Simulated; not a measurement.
## Data sheet: PbSe (DFT)

PbSe:
```
CELL_PARAMETERS angstrom
      2.16846    -6.21270     0.00000
      2.16846     6.21270     0.00000
      0.00000     0.00000     4.48347
ATOMIC_POSITIONS crystal
  Pb 0.63445 0.36555 0.75000
  Pb 0.36555 0.63445 0.25000
  Se 0.86329 0.13671 0.75000
  Se 0.13671 0.86329 0.25000
```

Space group Cmcm (No. 63); conventional cell a = 4.337 Å, b = 12.425 Å, c = 4.483 Å, α = β = γ = 90.00°.

Method: plane-wave PAW PBE. Structure relaxed to zero pressure with the same functional. Other levels are named where they apply.

### Cell and energy

```yaml
volume_per_atom: 30.20 Å³
density: 7.87 g/cm³
Formation energy from the elements (no fitted shifts): -50 kJ/mol-atom
```

### Electronic structure

```yaml
band_gap: 0.85 eV (indirect)
valence_band_maximum: on the T–Y line, 20 % of the way from T (k = -0.500, -0.500, 0.400 in fractions of the reciprocal vectors)
conduction_band_minimum: on the Σ0–Γ line, 22 % of the way from Σ0 (k = 0.217, 0.217, 0.000 in fractions of the reciprocal vectors) (2 equivalent valleys)
smallest_direct_gap_on_the_standard_path: 0.88 eV
electron_effective_mass: 0.12, 0.13, 0.21 mₑ (principal values)
hole_effective_mass: 0.12, 0.13, 3.1 mₑ (principal values)
```

The first step of the workflow began from a Materials Project structure, measured or hypothetical; the Crystallography Open Database copy checked does not list it. It is not the phase usual at ambient conditions (space group No. 225). Symmetry was held in the PBE relaxation; its stability against distortions is not shown here. A crystal of weakly bound layers computed without a dispersion correction: the cell and the soft elastic constants depend strongly on that. The references are the lowest solids computed at this level, not always the standard phases. Spin–orbit coupling is left out wherever it is not named.

Potentials: the later of the program's two PAW sets.
